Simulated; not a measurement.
Free-standing sheets of FSi, capped honeycomb (chair)-type layer and C4H, hydrogen-capped lonsdaleite (0001) sheet of 4 bilayers are relaxed with DFT-PBE with PAW potentials. Aligned at the vacuum level, what band offsets and what type of junction result?

FSi: VBM -6.44, CBM -5.76 eV; C4H: VBM -3.39, CBM -0.89 eV. Valence offset 3.05 eV (C4H higher), conduction offset 4.87 eV (FSi lower): type III (broken gap).

Mismatch of the primitive lattice constants: 3.967 against 2.518 Å, 57.6 %.

Natural alignment of Kohn–Sham levels: no interface dipole, strain or quasiparticle shift.

All cells were relaxed under the symmetry of their starts (and spin orders); stability against distortions was not tested throughout. Constructed layers (a layer type filled with these elements): FSi, capped honeycomb (chair)-type layer; C4H, hydrogen-capped lonsdaleite (0001) sheet of 4 bilayers.

Potentials: the later of the program's two PAW sets.
